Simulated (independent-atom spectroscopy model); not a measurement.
## Microprobe k-ratios of YB₄Ir₄

Material: YB₄Ir₄, density 12.988 g/cm³ (from a DFT-relaxed cell). k-ratios are calculated against notional pure-element standards by Monte Carlo with 8000 tracks; absorption is included, secondary fluorescence is not, and H to Be give no line. Absorption of lines under 1 keV comes from tables that are poor there, so their k-ratios are uncertain by tens of per cent; lines near an edge of the matrix are ill-defined too.

Input settings:

```yaml
task: "epma"
elements: ["Y", "B", "Ir"]
counts: [1, 4, 4]
density: 12.988   # g/cm^3
beam_energy: 20.0   # keV
take_off_angle: 52.5   # deg
```

Beam 20 keV at normal incidence, take-off angle 52.5°.

```csv
line,mass share (%),k-ratio,k / mass fraction,escaping fraction,mean depth (nm)
Y Lα,9.9,0.0991,1.00,0.70,220
B Kα,4.8,0.0349,0.73,0.10,250
Ir Mα,85.3,0.840,0.98,0.72,220
```

Run: 0.84 s of CPU time on 1 thread of Intel(R) Xeon(R) Processor @ 2.60GHz (shared host), peak memory 0.87 GiB. The time includes the standards where they had not yet been cached.
